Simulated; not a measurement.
Starting cell, MgS (rock salt):

```
MgS
1.0
    0.00000     5.18210     5.18210
    2.59105     0.00000     2.59105
    2.59105     2.59105     0.00000
Mg S
2 2
Direct
  0.00000   0.00000   0.00000
  0.50000   0.00000   0.00000
  0.25000   0.50000   0.50000
  0.75000   0.50000   0.50000
```

The atoms are displaced by Q × the pattern below (from a DFPT mode at L = (0.5, 0.0, 0.0), largest move 1; Q in Å), at fixed cell. (q is in reciprocal vectors of the primitive cell; the cell shown is doubled to hold the pattern.)

```csv
atom,x,y,z
Mg1,0.577,-0.577,-0.577
Mg2,-0.577,0.577,0.577
```

Atoms not listed stay in place.

Method: PBEsol (plane waves to 420 eV, PAW, scalar-relativistic). k mesh 11×11×11 (Γ-centred), Fermi-Dirac smearing 0.05 eV. MgS was relaxed with its symmetry unable to fall. The relaxation of MgS began in P3_121 and ended in this group.

```json
[
 {"Q (Å)": "-0.280", "−dE/dQ from forces (eV/Å)": "6.418"},
 {"Q (Å)": "-0.233", "−dE/dQ from forces (eV/Å)": "5.386"},
 {"Q (Å)": "-0.187", "−dE/dQ from forces (eV/Å)": "4.333"},
 {"Q (Å)": "-0.140", "−dE/dQ from forces (eV/Å)": "3.262"},
 {"Q (Å)": "-0.093", "−dE/dQ from forces (eV/Å)": "2.181"},
 {"Q (Å)": "-0.047", "−dE/dQ from forces (eV/Å)": "1.092"},
 {"Q (Å)": "0.000", "−dE/dQ from forces (eV/Å)": "0.000"},
 {"Q (Å)": "0.047", "−dE/dQ from forces (eV/Å)": "-1.092"},
 {"Q (Å)": "0.093", "−dE/dQ from forces (eV/Å)": "-2.181"},
 {"Q (Å)": "0.140", "−dE/dQ from forces (eV/Å)": "-3.262"},
 {"Q (Å)": "0.187", "−dE/dQ from forces (eV/Å)": "-4.333"},
 {"Q (Å)": "0.233", "−dE/dQ from forces (eV/Å)": "-5.386"},
 {"Q (Å)": "0.280", "−dE/dQ from forces (eV/Å)": "-6.418"}
]
```

Task: What harmonic wavenumber does the curvature at Q = 0 give?

Result: 362 cm⁻¹. E″ = 23.42 eV/Å², M = Σ mᵢ|uᵢ|² = 48.6 u, ν̃ = 521.5·√(|E″|/M).

(A displaced cell: forces are minus the slopes of the energy, force constants its curvatures, and phonons follow from these.)
